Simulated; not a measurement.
Al2ZnTe4 in space group I-4 (No. 82; Al on 2d, Al on 2b, Zn on 2a, Te on 8g) is relaxed with PBEsol (plane waves, PAW). What lattice parameters of the conventional cell result?

a = 5.962 Å, c = 11.776 Å.

Give the free coordinates with the occupied sites.

In one choice of origin and axes:

| atom | site | symmetry | x | y | z |
|---|---|---|---|---|---|
| Al | 2d | -4.. | 0.5000 | 0.0000 | 0.2500 |
| Al | 2b | -4.. | 0.0000 | 0.0000 | 0.5000 |
| Zn | 2a | -4.. | 0.0000 | 0.0000 | 0.0000 |
| Te | 8g | 1 | 0.2334 | 0.2683 | 0.1342 |

Is it a metal or does it have a gap at this level?

A gap of 1.56 eV, indirect.

The first step of the workflow began from a Materials Project structure, measured or hypothetical; the Crystallography Open Database files this formula in space group No. 82, but the cells were not matched. Its standing as an ambient phase is unchecked. The PBEsol relaxation kept the symmetry of its start; its stability against distortions is not shown here. Spin–orbit coupling is left out wherever it is not named.

Potentials: the later of the program's two PAW sets.
